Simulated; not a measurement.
AlSn₄Se₈ in space group P-3m1 (No. 164; Pearson symbol hP13) at seven volumes, PBE+D3(BJ) in a plane-wave PAW code, shape and atoms relaxed at each. One row is withheld.

```tsv
V (Å³/atom)	P (GPa)
22.468	5.13
23.209	?
23.950	1.33
24.690	0.00
25.431	-1.02
26.172	-1.84
26.913	-2.44
```

Fit the shown pressures and predict the withheld one.

Third-order Birch–Murnaghan: P = (3/2)B₀(x^(7/2) − x^(5/2))[1 + (3/4)(B′ − 4)(x − 1)] with x = (V₀/V)^(2/3). Least squares on the six rows gives V₀ = 24.694 Å³/atom, B₀ = 38.91 GPa, B′ = 7.19. At V = 23.209, x = 1.0422 and P = 3.01 GPa. The run itself gave 3.03 GPa.

The cell is a constructed one: a structure type filled with these elements; neither database checked (COD, Materials Project) lists it. Whether it is the stable phase at ambient conditions was not checked. The PBE+D3(BJ) relaxation kept the symmetry of its start; whether a distortion lowers the energy is not shown. Spin–orbit coupling is left out wherever it is not named.

Potentials: the later of the program's two PAW sets.
